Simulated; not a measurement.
Geometry optimisation: input, command and trajectory.

```yaml
crystal:
  lattice:
    - [5.1614184467, 0.0, 0.0]
    - [-2.5807092233, 4.4699194944, 0.0]
    - [0.0, 0.0, 9.0171254727]
  atoms:
    - { symbol: In, position: [0.0, 0.0, 0.25] }
    - { symbol: In, position: [0.0, 0.0, 0.75] }
    - { symbol: In, position: [0.3333333333, 0.6666666667, 0.5833] }
    - { symbol: In, position: [0.6666666667, 0.3333333333, 0.0833] }
    - { symbol: In, position: [0.3333333333, 0.6666666667, 0.9167] }
    - { symbol: In, position: [0.6666666667, 0.3333333333, 0.4167] }
    - { symbol: P, position: [0.3333333333, 0.6666666667, 0.25] }
    - { symbol: P, position: [0.6666666667, 0.3333333333, 0.75] }
basis:
  ecutwfc: 420
kpoints:
  mp_grid: { grid: [6, 6, 2] }
hamiltonian:
  xc: pbe
scf:
  occupations: { method: gaussian, width: 0.1 }
  lower_state_search: "off"
output:
  forces: true
  stress: true
  eigenvalues: true
relax:
  adjacent_minimum: "off"
  f_tol: 0.04
  max_steps: 70
  cell: { stress_tol: 0.4 }
```

```bash
dft run input.yaml --threads 1 --pin off --max-ram 2560MiB --backend cpu --events-out ev --progress --plain --runs-dir out
```

The calculation used DFT PBE, scalar-relativistic, plane waves, PAW.

Of 4 frames 3 are shown, positions in Å and forces in eV/Å; the SCF threshold varies from step to step. Steps run on the plane waves of an earlier cell, with a Pulay correction in the pressure. The basis is chosen afresh for the last frame, the zero of the energies, and at times for earlier ones too; energy and pressure step there, also at an unchanged geometry.

```xyz
8
Lattice="5.1614 0.0000 0.0000 -2.5807 4.4699 0.0000 0.0000 0.0000 9.0171" Properties=species:S:1:pos:R:3:forces:R:3 pbc="T T T" step=1 free_energy_over_end_meV_per_atom=51.73 pressure_GPa=-0.18
In    0.0000    0.0000    2.2543    0.0000    0.0000    0.0000
In    0.0000    0.0000    6.7628    0.0000    0.0000    0.0000
In    0.0000    2.9799    5.2597    0.0000    0.0000   -0.6844
In    2.5807    1.4900    0.7511    0.0000    0.0000   -0.6844
In    0.0000    2.9799    8.2660    0.0000    0.0000    0.6844
In    2.5807    1.4900    3.7574    0.0000    0.0000    0.6844
P     0.0000    2.9799    2.2543    0.0000    0.0000    0.0000
P     2.5807    1.4900    6.7628    0.0000    0.0000    0.0000
8
Lattice="5.0074 0.0000 0.0000 -2.5037 4.3366 0.0000 0.0000 0.0000 9.4567" Properties=species:S:1:pos:R:3:forces:R:3 pbc="T T T" step=2 free_energy_over_end_meV_per_atom=0.86 pressure_GPa=-0.24
In    0.0000    0.0000    2.3642    0.0000    0.0000    0.0000
In    0.0000    0.0000    7.0925    0.0000    0.0000    0.0000
In    0.0000    2.8910    5.3868    0.0000    0.0000   -0.0829
In    2.5037    1.4455    0.6585    0.0000    0.0000   -0.0829
In    0.0000    2.8910    8.7982    0.0000    0.0000    0.0829
In    2.5037    1.4455    4.0698    0.0000    0.0000    0.0829
P     0.0000    2.8910    2.3642    0.0000    0.0000    0.0000
P     2.5037    1.4455    7.0925    0.0000    0.0000    0.0000
8
Lattice="4.9795 0.0000 0.0000 -2.4898 4.3124 0.0000 0.0000 0.0000 9.4800" Properties=species:S:1:pos:R:3:forces:R:3 pbc="T T T" step=4 free_energy_over_end_meV_per_atom=0.00 pressure_GPa=0.18
In    0.0000    0.0000    2.3700    0.0000    0.0000    0.0000
In    0.0000    0.0000    7.1100    0.0000    0.0000    0.0000
In    0.0000    2.8749    5.3800    0.0000    0.0000   -0.0379
In    2.4898    1.4375    0.6400    0.0000    0.0000   -0.0379
In    0.0000    2.8749    8.8400    0.0000    0.0000    0.0379
In    2.4898    1.4375    4.1000    0.0000    0.0000    0.0379
P     0.0000    2.8749    2.3700    0.0000    0.0000    0.0000
P     2.4898    1.4375    7.1100    0.0000    0.0000    0.0000
```

The start puts this composition into another compound's structure type, which needn't suit it. At the end the space group is P6_3/mmc (tolerance 0.05 Å).

It took 39 s on 1 thread of Intel(R) Xeon(R) Platinum 8488C (Sapphire Rapids) (shared host), peak memory 0.53 GiB.

The k mesh is coarse.